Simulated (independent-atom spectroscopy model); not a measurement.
Angle-resolved photoemission from 4.3 nm NbN on SiO₂

Model calculation of the angle-resolved photoelectron peak ratio of a uniform film on a substrate, with effective attenuation lengths from TPP-2M inelastic mean free paths (nominal band gaps) corrected for elastic scattering by the single-scattering albedo, Dirac-Hartree-Slater cross sections, magic-angle geometry in the dipole approximation. Angles are from the surface normal. Film NbN (7.77 g/cm³) on SiO₂ (2.2 g/cm³), photon energy 1486.7 eV, peaks Nb 3p3/2 (film) and O 1s (substrate).

Attenuation lengths: 1.51 nm for the film peak in the film, 1.31 nm for the substrate peak in the film and 2.59 nm in the substrate.

The ratio is R = R∞·[1 − exp(−d/(L_f cos θ))]/exp(−d/(L_s cos θ)), with L_f and L_s the first two lengths and R∞ = 1.105 the ratio of the bulk signals, which holds the third.

```
emission angle (°)  film/substrate ratio
                 0                  27.5
                10                  29.0
                20                  34.3
                30                  46.7
                40                  77.5
                45                   111
                50                   178
```
